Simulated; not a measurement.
Values for one crystal, relaxed and computed with PBEsol (plane waves, PAW); other levels are named.

- Volume per atom: 13.11 Å³
- Band gap: 1.98 eV (indirect)
- Hole effective mass: 1.1, 1.3, 2.0 mₑ (principal values)
- Vibrational entropy at 300 K: 21.5 J/(K·mol of atoms)
- Electron effective mass with spin–orbit coupling: 1.7, 11, 11 mₑ (principal values)
- Gap with spin–orbit coupling: 1.90 eV
- Mechanical stability: stable (all eigenvalues of C positive)

Problem. Which compound is it?
A) CeO2, fluorite
B) CdF2, fluorite
C) Cd2SnO4, Pbam (Cd on 4h, Sn on 2a, O on 4g, O on 4h)
D) TaNO, P2_1/c (Ta on 4e, N on 4e, O on 4e)

Solution. A, CeO2, fluorite

Space group Fm-3m (fluorite). The cell was relaxed with PBEsol under the symmetry of its start; phonons on a q-mesh show no instability. The run is not spin-polarised. The 4f shell is in the valence. No Hubbard U is applied. Scalar-relativistic: spin–orbit coupling is off unless named, which matters more the heavier the elements.

Potentials: the later of the program's two PAW sets.
